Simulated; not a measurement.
The relaxed structure here is a generated cell of Rh: the first start was made by placing the elements on the sites of a structure type, and the end was not matched to a known phase here, so it may be hypothetical. Known forms of Rh include space group No. 225.

A relaxed structure of Rh. Calculation: PBE (plane waves to 420 eV, PAW, scalar-relativistic).

```cif
data_Rh8
_chemical_formula_sum 'Rh8'
_space_group_name_H-M_alt 'P 1'
_space_group_IT_number 1
_cell_length_a 5.30213
_cell_length_b 5.30213
_cell_length_c 5.30213
_cell_angle_alpha 109.471
_cell_angle_beta 109.471
_cell_angle_gamma 109.471
loop_
_space_group_symop_operation_xyz
  'x, y, z'
loop_
_atom_site_label
_atom_site_type_symbol
_atom_site_fract_x
_atom_site_fract_y
_atom_site_fract_z
_atom_site_occupancy
Rh1 Rh 0.43507 0.43507 0.43507 1
Rh2 Rh 0.50000 0.00000 0.06493 1
Rh3 Rh 0.00000 0.06493 0.50000 1
Rh4 Rh 0.06493 0.50000 0.00000 1
Rh5 Rh 0.93507 0.93507 0.93507 1
Rh6 Rh 0.50000 0.00000 0.56493 1
Rh7 Rh 0.00000 0.56493 0.50000 1
Rh8 Rh 0.56493 0.50000 0.00000 1
```

Q: Find the space group and the Wyckoff positions (tolerance 0.01 Å).

A: Space group I-43d (No. 220); a = 6.1224 Å, b = 6.1224 Å, c = 6.1224 Å, α = 90.00°, β = 90.00°, γ = 90.00°

| atom | site | symmetry | x | y | z |
|---|---|---|---|---|---|
| Rh | 16c | .3. | 0.2175 | 0.2175 | 0.2175 |

This is the AFLOW prototype A_cI16_220_c (as in Li).

Q: Give the shortest distances between elements (the closest pairs, up to four, under 3.6 Å).

A: Rh–Rh 2.65 Å.

- Volume per atom = 14.34 Å³
- Density = 11.91 g/cm³
- Band gap = zero (metallic)
- Density of states at the Fermi level = about 2.1 states/eV/atom (0.05 eV Fermi–Dirac broadening, 11×11×11 k-mesh)

No spin polarisation in the result.

The run could not lose the symmetry of its start, so the end can be a saddle point.
